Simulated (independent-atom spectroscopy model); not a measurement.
**X-ray reflectivity of TiO₂ / Al₂O₃**

Model calculation of the specular X-ray reflectivity by Parratt recursion with Névot-Croce roughness and Henke factors; no beam divergence or background; θ is the grazing angle of incidence, not 2θ. Photon energy 6930.3 eV; layers from the top.

| layer | density (g/cm³) | thickness (nm) | roughness of its top (nm) |
| --- | --- | --- | --- |
| TiO₂ | 3.83 | 6.69 | 0.92 |
| Al₂O₃ | 3.95 | substrate | 0.27 |

| θ (°) | log₁₀ R |
| --- | --- |
| 0.1 | -0.02 |
| 0.15 | -0.03 |
| 0.2 | -0.04 |
| 0.25 | -0.06 |
| 0.3 | -0.10 |
| 0.35 | -0.74 |
| 0.4 | -1.36 |
| 0.45 | -1.71 |
| 0.5 | -1.95 |
| 0.55 | -2.14 |
| 0.6 | -2.30 |
| 0.65 | -2.45 |
| 0.7 | -2.60 |
| 0.75 | -2.76 |
| 0.8 | -2.93 |
| 0.85 | -3.11 |
| 0.9 | -3.30 |
| 0.95 | -3.50 |
| 1 | -3.71 |
| 1.05 | -3.92 |
| 1.1 | -4.11 |
| 1.15 | -4.26 |
| 1.2 | -4.36 |
| 1.25 | -4.43 |
| 1.3 | -4.49 |
| 1.35 | -4.54 |
| 1.4 | -4.62 |
| 1.45 | -4.71 |
| 1.5 | -4.82 |
| 1.55 | -4.97 |
| 1.6 | -5.14 |
| 1.65 | -5.36 |
| 1.7 | -5.62 |
| 1.75 | -5.96 |
| 1.8 | -6.40 |
| 1.85 | -6.95 |
| 1.9 | -7.10 |
| 1.95 | -6.77 |
| 2 | -6.54 |
| 2.05 | -6.41 |
| 2.1 | -6.36 |
| 2.15 | -6.36 |
| 2.2 | -6.41 |
| 2.25 | -6.49 |
| 2.3 | -6.60 |
| 2.35 | -6.74 |
| 2.4 | -6.90 |
| 2.45 | -7.07 |
| 2.5 | -7.24 |
| 2.55 | -7.37 |

The reflectivity stays below one half from 0.35° on. Away from its ends the grid shows 1 minimum deeper than 0.02 in log₁₀ R, and log₁₀ R is -7.4 at 2.55°.
